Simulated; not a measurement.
Given:

Li2Se:
```xyz
3
Lattice="0.0000 2.9846 2.9846 2.9846 0.0000 2.9846 2.9846 2.9846 0.0000" Properties=species:S:1:pos:R:3 pbc="T T T"
Li     1.4923     1.4923     1.4923
Li     4.4769     4.4769     4.4769
Se     0.0000     0.0000     0.0000
```

This is the HSE06-relaxed structure.

Q: All from HSE06 (plane waves, PAW), unless another level is named. Predict the band gap.

A: 3.81 eV (indirect).

Q: Predict the gap with spin–orbit coupling.

A: 3.67 eV (at the special points and the edges found without it).

Q: And the smallest direct gap on the standard path?

A: 4.42 eV.

Q: Predict the valence-band maximum.

A: at Γ.

Q: Predict the conduction-band minimum.

A: at X (3 equivalent valleys).

Space group Fm-3m (anti-fluorite). The HSE06 relaxation kept the symmetry of its start. The hybrid was solved on a coarse mesh, the path and, where they were found, the r²SCAN edge points; its band edges are the extreme levels among these. Spin–orbit coupling is left out wherever it is not named.

Potentials: the later of the program's two PAW sets.
